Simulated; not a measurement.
A short materials screen. In a layered crystal C₃₃ measures how stiffly the sheets hold together, C₄₄ how easily they slide, and C₁₁/C₃₃ how unlike sound travels along and across them.

graphite serves as the reference. Hexagonal and trigonal crystals, c along the stacking.

Methods, by column: C₁₁, C₃₃, C₄₄: r²SCAN with a dispersion term, elastic tensor; density: r²SCAN, relaxed cell. The D4 dispersion term is added in values of the rows TaS2, SnS2, TiS2, TiSe2, MoS2, graphite.

Runs started from generated or typed cells of the structure named: TaS2; SnS2; TiS2; MoS2; graphite. Of the phases: TiSe2 is the undistorted cell, without its charge-density wave; 1T-TaS2 is the undistorted cell, without its charge-density wave. Spin–orbit coupling is left out unless named.

Definitions used: anisotropy = C₁₁/C₃₃; longitudinal speed in the plane = √(C₁₁/ρ); longitudinal speed along c = √(C₃₃/ρ); transverse speed along c = √(C₄₄/ρ).

```csv
crystal,C₁₁ (GPa),C₃₃ (GPa),C₄₄ (GPa),density (g/cm³),C₁₁/C₃₃,in-plane speed (km/s),cross-plane speed (km/s),shear speed along c (km/s)
TaS2 (CdI2 type),173,39.1,12.1,6.88,?,?,?,?
SnS2 (CdI2 type),134,25.1,8.25,4.35,5.3,5.6,2.4,1.38
TiS2 (CdI2 type),156,35.6,11.6,3.18,4.4,7.0,3.3,1.91
TiSe2 (CdI2 type),116,30.3,11.2,5.10,?,?,?,?
MoS2 (P6₃/mmc),230,44.1,14.0,4.88,5.2,6.9,3.0,1.69
"graphite, reference",1090,36.0,3.97,2.26,30,22.0,4.0,1.33
```

Q: Fill in the missing entries.

A: 
- TiSe2: anisotropy: 116/30.3 = 3.8; in-plane speed: √(116/5.10) = 4.8 km/s; cross-plane speed: √(30.3/5.10) = 2.4 km/s; shear speed along c: √(11.2/5.10) = 1.48 km/s.
- TaS2: anisotropy: 173/39.1 = 4.4; in-plane speed: √(173/6.88) = 5.0 km/s; cross-plane speed: √(39.1/6.88) = 2.4 km/s; shear speed along c: √(12.1/6.88) = 1.33 km/s.

By anisotropy (highest first): graphite (30 ± 3.7), SnS2 (5.3 ± 0.65) ≈ MoS2 (5.2 ± 0.64) ≈ TaS2 (4.4 ± 0.54) ≈ TiS2 (4.4 ± 0.54) ≈ TiSe2 (3.8 ± 0.47). The ± follows from allowances picked for this note (C₁₁ 5 %, C₃₃ 5 %, 10 % for the model), carried to first order and added in quadrature; ≈ joins neighbours closer than their two ± added in quadrature. At the edge of that rule, so that a last digit could turn the call: MoS2 and TaS2.

C₃₃ and C₄₄ depend strongly on the dispersion correction. Where several phases of a formula are at hand, those over 0.1 eV/atom above the lowest were not drawn (by r²SCAN where it compared them, else by the largest value; a layered or molecular lowest phase counts only with a dispersion term); other phases could lie lower still. Rows are perfect crystals in the structures named, stable or not; films, defects and interfaces will differ. The rows are a sample and no shortlist: familiar crystals first, some related and some not, whatever their agreement with measurement; tables with many equal figures were not kept. Limits of the draw: C₄₄ over 0.3 GPa; no unfamiliar magnets, and cubic perovskites only if shown or known to be stable. As a rule kept out of such tables: 4f compounds, open-shell compounds run without a Hubbard term, cells found unstable in the tests at hand, cells close to a higher symmetry, and runs set to a pressure or over 12 % in volume from the crystal's fullest run.
